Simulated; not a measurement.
Formation energies at 0 K from the unnamed program at the PBE level (PAW), against the elements in the same set-up, with no fitted corrections:

| phase | ΔH_f (eV/atom) |
|---|---|
| Ce2In, P6_3/mmc (Ce on 2d, Ce on 2a, In on 2c) | -0.230 |
| Ce3In, Cu3Au type | -0.202 |

Is CeIn3, Cu3Au type stable against these phases and the elements? Estimate its formation energy too.

Its ΔH_f is -0.416 eV/atom. The lowest competing mixture is 0.63 In + 0.38 Ce2In (fractions of atoms) at -0.086 eV/atom, so it lies 329 meV/atom below it and is stable within this set. The full set behind this holds at least three quarters of the ordered compounds of these elements in the selection from the Crystallography Open Database that was checked; others could change the result.

The 4f shell is in the valence, and the state reached may lie above the lowest one. Spin orders computed, not proven ground states: CeIn3, Cu3Au type ferromagnetic; Ce2In, P6_3/mmc (Ce on 2d, Ce on 2a, In on 2c) ferromagnetic; Ce3In, Cu3Au type ferromagnetic. Standing as an ambient phase not checked: CeIn3, Cu3Au type; Ce2In, P6_3/mmc (Ce on 2d, Ce on 2a, In on 2c); Ce3In, Cu3Au type. All cells were relaxed under the symmetry of their starts (and spin orders); stability against distortions was not tested throughout. No Hubbard U is applied. Scalar-relativistic: spin–orbit coupling is off unless named, which matters more the heavier the elements.

Potentials: the later of the program's two PAW sets.

Formation energies count from the lowest solids of the elements computed at the same level, not from gases.
